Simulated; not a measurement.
A run, started spin-polarised from moments set by site (not shown); it ended antiferromagnetic. Input:

Input:
```yaml
crystal:
  lattice:
    - [3.4904307096, -3.490430714, 0.0]
    - [3.4904307096, 3.490430714, 0.0]
    - [0.0, 0.0, 3.3208944902]
  atoms:
    - { symbol: Mn, position: [0.5, 0.5, 0.5] }
    - { symbol: Mn, position: [0.0, 0.0, 0.0] }
    - { symbol: F, position: [0.696509802, 0.303490198, 0.0] }
    - { symbol: F, position: [0.303490198, 0.696509802, 0.0] }
    - { symbol: F, position: [0.1965098039, 0.1965098039, 0.5] }
    - { symbol: F, position: [0.8034901961, 0.8034901961, 0.5] }
kpoints:
  mp_grid: { grid: [6, 6, 8] }
  band_path:
    path:
      - [[0.0, 0.0, 0.0], [-0.5, 0.5, 0.0], [-0.4999999994, 0.5000000006, 0.0]]  # Γ-Y-C_0
      - [[0.4999999994, 0.4999999994, 0.0], [0.0, 0.0, 0.0], [0.0, 0.0, 0.5], [0.4999999994, 0.4999999994, 0.5]]  # Σ_0-Γ-Z-A_0
      - [[-0.4999999994, 0.5000000006, 0.5], [-0.5, 0.5, 0.5], [-0.5, 0.5, 0.0]]  # E_0-T-Y
      - [[0.0, 0.0, 0.0], [0.0, 0.5, 0.0], [0.0, 0.5, 0.5], [0.0, 0.0, 0.5], [-0.5, 0.5, 0.5]]  # Γ-S-R-Z-T
      - [VBM, CBM]
    npoints: 10
basis: { xc_grid: 2 }
hamiltonian:
  xc: pbe
  pseudopotentials: { kind: paw }
magnetization: { spin_polarized: true }
scf:
  n_extra_bands: 17
  convergence: { dr2_threshold: 0.0000000001 }
  occupations: { method: gaussian, width: 0.02 }
checkpoint: { write: static.run }
output:
  forces: true
  stress: true
  eigenvalues: true
  cutoff_correction: 700 eV
  dos:
    e_range: [-15.0, 12.0]
    de: 0.05
    nscf_kmesh: { grid: [9, 9, 13] }
    projected: { site_lists: { cell: [F, Mn] } }
```

Output (shortened):

```
Pseudopotential: Mn, paw, valence charge 15
Pseudopotential: F, paw, valence charge 7
Functional definition: PBE
Crystal: 6 atoms, lattice volume = 80.918 Å³
Basis set: ecut = 420 eV, 1583 PW (Γ), exchange–correlation on 72×72×48 points (8 copies of the dense FFT grid, shifted against one another)
Bands: 46, of which v1, the nominal top of the filled ones, is band 29 counted from 1 (28 counted from 0)
Symmetry: 8 space group operations
Space group: Cmmm (ITA 65), of the structure as read, at distance tolerance 4.3e-5 Å
k-points: 65 of 288
Starting magnetic order: altermagnet, d-wave, planar spin-momentum locking; spin-degenerate planes through Γ normal to [0 1 0], [1 0 0] of the run's lattice
SCF iter   1: F=—  HF=-11047.302781 eV  |F-HF|=—  |Δ(HF+E_count)|=         —  Δρ=1.63e-1 (↑1.63e-1 ↓1.63e-1)  dr2=7.70e1  dr2_m=2.72e-1  M=0.000 μB ∫|m|=8.275 μB  β_m=0.30  ethr=3.10e-3  ⟨swp⟩=5.3  Hψ=22599  notcnv=0  defer=254
Mixer restart at iter 1: flushing history
preconditioner: auto → Resta (q_TF=auto, 2.581 Å⁻¹)
spin=Collinear: Resta preconditioning applied to the charge; magnetization (m = ρ↑ − ρ↓) channel mixes plain (no charge-response kernel on spin).
SCF iter   2: F=—  HF=-11033.022770 eV  |F-HF|=—  |Δ(HF+E_count)|=    1.43e1  Δρ=4.84e-2 (↑4.84e-2 ↓4.84e-2)  dr2=8.13e0  dr2_m=2.48e-1  M=0.000 μB ∫|m|=9.202 μB  β_m=0.35  ethr=3.10e-3  ⟨swp⟩=4.0  Hψ=12871  notcnv=0  defer=1464
SCF iter   3: F=—  HF=-11032.047229 eV  |F-HF|=—  |Δ(HF+E_count)|=   9.76e-1  Δρ=2.10e-2 (↑2.10e-2 ↓2.10e-2)  dr2=1.09e0  dr2_m=8.47e-2  M=0.000 μB ∫|m|=9.435 μB  β_m=0.60  ethr=3.10e-3  ⟨swp⟩=4.0  Hψ=11856  notcnv=0  defer=1408
SCF iter   4: F=—  HF=-11033.886702 eV  |F-HF|=—  |Δ(HF+E_count)|=    1.84e0  Δρ=1.08e-2 (↑1.08e-2 ↓1.08e-2)  dr2=2.07e-1  dr2_m=1.27e-2  M=0.000 μB ∫|m|=9.569 μB  β_m=0.63  ethr=1.87e-3  ⟨swp⟩=3.1  Hψ=10559  notcnv=0  defer=1380
SCF iter   5: F=—  HF=-11034.040739 eV  |F-HF|=—  |Δ(HF+E_count)|=   1.54e-1  Δρ=6.08e-3 (↑6.08e-3 ↓6.08e-3)  dr2=6.35e-2  dr2_m=1.28e-2  M=0.000 μB ∫|m|=9.593 μB  β_m=0.82  ethr=3.57e-4  ⟨swp⟩=2.6  Hψ=8642  notcnv=0  defer=1380
SCF iter   6: F=—  HF=-11034.092631 eV  |F-HF|=—  |Δ(HF+E_count)|=   5.19e-2  Δρ=1.88e-3 (↑1.88e-3 ↓1.88e-3)  dr2=6.13e-3  dr2_m=4.00e-5  M=0.000 μB ∫|m|=9.605 μB  β_m=0.78  ethr=1.09e-4  ⟨swp⟩=2.0  Hψ=9530  notcnv=0  defer=1380
SCF iter   7: F=—  HF=-11034.092212 eV  |F-HF|=—  |Δ(HF+E_count)|=   4.19e-4  Δρ=5.68e-4 (↑5.64e-4 ↓5.68e-4)  dr2=2.86e-4  dr2_m=1.33e-4  M=0.000 μB ∫|m|=9.605 μB  β_m=0.89  ethr=1.06e-5  ⟨swp⟩=2.6  Hψ=10826  notcnv=0  defer=1386
SCF iter   8: F=—  HF=-11034.092773 eV  |F-HF|=—  |Δ(HF+E_count)|=   5.61e-4  Δρ=1.23e-4 (↑1.17e-4 ↓1.23e-4)  dr2=2.43e-5  dr2_m=5.07e-6  M=0.000 μB ∫|m|=9.604 μB  β_m=0.95  ethr=4.93e-7  ⟨swp⟩=2.0  Hψ=9108  notcnv=0  defer=1386
SCF iter  14: F=-11034.092761 eV  HF=-11034.092761 eV  |F-HF|=1.46e-11  |Δ(HF+E_count)|=  1.33e-10  Δρ=1.33e-7 (↑1.24e-7 ↓1.33e-7)  dr2=3.42e-11  dr2_m=1.40e-13  M=0.000 μB ∫|m|=9.604 μB  ethr=1.00e-12  ⟨swp⟩=9.5  Hψ=33987  notcnv=0
SCF 1 converged in 14 iterations: F = -11034.092761 eV  dr2 = 3.42e-11
NSCF: frozen V_eff on 52 k-points
NSCF: frozen V_eff on 52 k-points
NSCF: frozen V_eff on 52 k-points
NSCF: frozen V_eff on 52 k-points
NSCF: frozen V_eff on 52 k-points
NSCF: frozen V_eff on 12 k-points
NSCF: frozen V_eff on 18 k-points
NSCF: frozen V_eff on 50 k-points
NSCF: frozen V_eff on 22 k-points
NSCF: frozen V_eff on 16 k-points
NSCF: frozen V_eff on 7 k-points
NSCF: frozen V_eff on 125 k-points
NSCF: frozen V_eff on 175 k-points
SCF converged after 14 iterations
Magnetization: 0.0000 μB (29.0000 up, 29.0000 down)
Absolute magnetization: 9.6064 μB (∫|ρ↑−ρ↓|, with the PAW one-centre terms)
Spin contamination: 4.9260 ħ² per cell (⟨S²⟩ above its minimum at these occupations)
Per-site moments (μB) at R_I (Å): [(-4.166960180606223, 0.873931987937222), (4.1669601625645765, 0.8739319945101417), (-0.030063800934030688, 0.8739319945101417), (-0.030063800934030476, 0.8739319945101417), (0.03006381309863665, 0.873931987937222), …
Free energy (F): -11034.092761 eV
Harris-Foulkes:  -11034.092761 eV  (|F-HF|=1.46e-11)
Internal energy: -11034.092761 eV  (E = F + TS)
E sigma→0 (E₀):  -11034.092761 eV
Estimated correction to a cutoff of 700 eV: -0.032747 eV
Fermi energy:    7.355867 eV
--- Per-component energies (eV) ---
  E_band       = -834.534106
  E_kinetic    = 1420.913835
  E_local      = -7309.680863  (includes V_loc(G=0)·N_el)
  E_nonlocal   = 807.581029
  E_hartree    = 2913.146340
  E_xc         = -537.913681
  E_vxc        = -688.291977  (∫ρ·V_xc dr)
  E_paw        = -3421.732638  (= ΣΔE_a)
  E_vpaw       = -891.356979  (= ΣTr[D̂ρ^β])
  E_aug_tail   = 0.008149  (compensation charges beyond the density's cutoff)
  E_ewald      = -4906.414932
  E_smearing   =  0.000000  (= −TS)
  E_closure    = 0.000000  (closes the sum)
  Σ components = -11034.092761   (vs F -11034.092761, Δ=0.00e0)
  [band-id]    e_kinetic+e_local+e_nonlocal+2·e_hartree+e_vxc+e_vpaw+e_augmentation_tail = -834.534125   (vs E_band -834.534106, Δ=-1.94e-5)
--- Forces (eV/Å), atoms counted from 1 ---
  atom   1  Mn     0.00000000     0.00000000     0.00000000
  atom   2  Mn     0.00000000     0.00000000     0.00000000
  atom   3  F      0.00000000     0.00000161     0.00000000
  atom   4  F      0.00000000    -0.00000161     0.00000000
  atom   5  F     -0.00000132     0.00000000     0.00000000
  atom   6  F      0.00000132     0.00000000     0.00000000
  max |Σ_I F_I| component: 0.00e0 eV/Å
--- Stress (GPa, compression-positive) ---
       -0.006027       0.000000       0.000000
        0.000000      -0.006025       0.000000
        0.000000       0.000000      -0.008778
  P = ⅓ Tr σ = -0.0069 GPa (-0.069 kbar)
--- Band table (eV; the first three rows and the last of 130) ---
  k-point 0 ↑: bands = ["-74.3501", "-69.3097", "-43.1585", "-43.1049", "-43.1001", "-38.2209", "-38.1656", "-38.1608", "-17.5031", "-17.0252", "-17.0177", "-16.9629", "-0.9379", "0.0251", "0.4964", "0.5786", "0.9732", "1.0225", "1.0318", "1.0724", "1.9053", …
  k-point 1 ↑: bands = ["-74.3500", "-69.3096", "-43.1581", "-43.1048", "-43.1029", "-38.2201", "-38.1653", "-38.1648", "-17.4685", "-17.0252", "-17.0192", "-16.9642", "-0.8411", "0.0540", "0.5081", "0.5850", "0.8340", "0.8776", "1.1374", "1.2094", "1.6453", …
  k-point 2 ↑: bands = ["-74.3496", "-69.3091", "-43.1570", "-43.1098", "-43.1043", "-38.2183", "-38.1745", "-38.1647", "-17.3767", "-17.0329", "-17.0227", "-16.9675", "-0.5839", "0.1097", "0.4680", "0.5416", "0.7239", "0.8373", "1.1054", "1.2663", "1.3057", …
  k-point 64 ↓: bands = ["-74.3492", "-69.3085", "-43.1555", "-43.1195", "-43.1037", "-38.2159", "-38.1881", "-38.1639", "-17.1478", "-17.0899", "-17.0505", "-16.9953", "-0.5289", "-0.3783", "0.1517", "0.1933", "0.5989", "0.9541", "1.0471", "1.2094", …
```

Cost: roughly 100 core-seconds on shared cores.

Space group P4_2/mnm (rutile). Symmetry was held in the PBE relaxation, as lowered by the spin order. Spin order of the final state: antiferromagnetic, chosen from 5 collinear starts compared on coarse meshes (ties went to the first, and starts can fall back to one state), not a proven ground state. No Hubbard U is applied. Point labels and valley counts follow the cell and symmetry of the run, lower than the named group.

Potentials: the later of the program's two PAW sets.

The program is a plane-wave DFT code.
